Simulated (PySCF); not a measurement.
A molecule has these computed properties:

| Quantity | Value |
|---|---|
| dipole moment (PBE/def2-TZVPD, PySCF; gas phase, geometry B3LYP-D3(BJ)/def2-TZVPD) | 1.49 D |
| dipole moment (r2SCAN/def2-TZVPD, PySCF; gas phase, geometry B3LYP-D3(BJ)/def2-TZVPD) | 1.50 D |
| mean static polarisability (PBE/def2-TZVPD, PySCF; gas phase, geometry B3LYP-D3(BJ)/def2-TZVPD) | 17.3 bohr³ |
| orbital gap (PBE/def2-TZVPD, PySCF; gas phase, geometry B3LYP-D3(BJ)/def2-TZVPD) | 1.59 eV |
| dipole moment (PBE0/def2-TZVPD, PySCF; gas phase, geometry PBE-D3(BJ)/def2-TZVPD) | 1.47 D |
| highest occupied level (PBE/def2-TZVPD, PySCF; gas phase, geometry B3LYP-D3(BJ)/def2-TZVPD) | -5.79 eV |
| mean static polarisability (r2SCAN/def2-TZVPD, PySCF; gas phase, geometry B3LYP-D3(BJ)/def2-TZVPD) | 16.6 bohr³ |
| orbital gap (PBE0/def2-TZVPD, PySCF; gas phase, geometry PBE-D3(BJ)/def2-TZVPD) | 4.47 eV |
| highest occupied level (PBE0/def2-TZVPD, PySCF; gas phase, geometry PBE-D3(BJ)/def2-TZVPD) | -7.39 eV |

Task: To which candidate do these values belong?
A. CHF (SMILES [CH]F)
B. AlF2+ (SMILES [F][Al+][F])
C. CH2Cl (SMILES [CH2]Cl, multiplicity 2)
D. F3S+ (SMILES F[S+](F)F)

Result: A, CHF (SMILES [CH]F). The others differ: AlF2+ (SMILES [F][Al+][F]) has orbital gap 6.24 eV (PBE/def2-TZVPD, PySCF; gas phase, geometry B3LYP-D3(BJ)/def2-TZVP) and highest occupied level -17.38 eV (PBE/def2-TZVPD, PySCF; gas phase, geometry B3LYP-D3(BJ)/def2-TZVP); CH2Cl (SMILES [CH2]Cl, multiplicity 2) has mean static polarisability 29.8 bohr³ (PBE/def2-TZVPD, PySCF; gas phase, geometry r2SCAN-D4/def2-TZVP) and dipole moment 0.96 D (PBE/def2-TZVPD, PySCF; gas phase, geometry r2SCAN-D4/def2-TZVP); F3S+ (SMILES F[S+](F)F) has orbital gap 7.27 eV (PBE/def2-TZVPD, PySCF; gas phase, geometry B3LYP-D3(BJ)/def2-TZVP) and highest occupied level -17.46 eV (PBE/def2-TZVPD, PySCF; gas phase, geometry B3LYP-D3(BJ)/def2-TZVP).
